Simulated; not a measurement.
MoSe₂:
```xyz
6
Lattice="3.2482 0.0000 0.0000 -1.6241 2.8130 0.0000 0.0000 0.0000 12.7419" Properties=species:S:1:pos:R:3 pbc="T T T"
Mo     1.6241     0.9377     9.5564
Mo     0.0000     1.8753     3.1855
Se     0.0000     1.8753    11.2137
Se     1.6241     0.9377     1.5282
Se     1.6241     0.9377     4.8428
Se     0.0000     1.8753     7.8991
```

Cartesian axes are those of the cell as given.

### Question
Give the high-frequency dielectric tensor and the Born effective charge tensors of the independent atoms from DFPT, LDA in a plane-wave PAW code.

### Answer

ε∞:
```
16.8  0.00  0.00
0.00  16.8  0.00
0.00  0.00  8.80
```
Z* of atom 1 (Mo), rows: field, columns: displacement, in e:
```
-1.87   0.00   0.00
 0.00  -1.87   0.00
 0.00   0.00  -1.16
```
Z* of atom 3 (Se), rows: field, columns: displacement, in e:
```
0.94  0.00  0.00
0.00  0.94  0.00
0.00  0.00  0.58
```

Space group P6_3/mmc. The cell was relaxed with LDA under the symmetry of its start. No spin polarisation was allowed. A crystal of weakly bound layers computed without a dispersion correction: the cell and the soft elastic constants depend strongly on that. Spin–orbit coupling is left out wherever it is not named.

Potentials: the earlier of the program's two PAW sets. The files were generated under PBE; for other functionals the program regenerates the frozen cores, and for LDA and PBEsol the local potential too.
